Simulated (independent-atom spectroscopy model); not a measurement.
HoB₂C₂: X-ray fluorescence

Material: HoB₂C₂, density 6.932 g/cm³ (from a cell in the Crystallography Open Database). Calculated with the Sherman equation for a thick sample under monochromatic light: primary fluorescence only, ideal detector. Only a fixed set of main lines is modelled (Kα, Kβ; from Sc Lℓ, Lη, Lα, Lβ1-4,6,15, Lγ1-3; from Gd Mα and Mβ, which are rough), and Siegbahn partners within 80 eV are merged at their weighted mean. Lines under 1 keV or 0.3 % are left out.

Conditions: 17.479 keV photons, incidence 60°, take-off 40° from the surface.

| energy (keV) | assignment | relative intensity | depth (μm) |
| --- | --- | --- | --- |
| 1.348 | Ho Mα1,2 | 1.7 | 0.68 |
| 5.943 | Ho Lℓ | 3.3 | 3.6 |
| 6.716 | Ho Lα1,2 | 100.0 | 4.7 |
| 6.790 | Ho Lη | 1.7 | 4.8 |
| 7.471 | Ho Lβ4 | 15.3 | 5.8 |
| 7.526 | Ho Lβ1 | 78.2 | 5.9 |
| 7.635 | Ho Lβ6 | 1.3 | 6.0 |
| 7.653 | Ho Lβ3 | 22.0 | 6.0 |
| 7.910 | Ho Lβ2,15 | 23.2 | 6.4 |
| 8.757 | Ho Lγ1 | 8.7 | 3.7 |
| 9.072 | Ho Lγ2,3 | 4.7 | 3.1 |

The depth is the 1/e sampling depth of each line in this geometry.

No peak is listed for B, C: its lines are not excited, lie outside the range or fall under the cut.
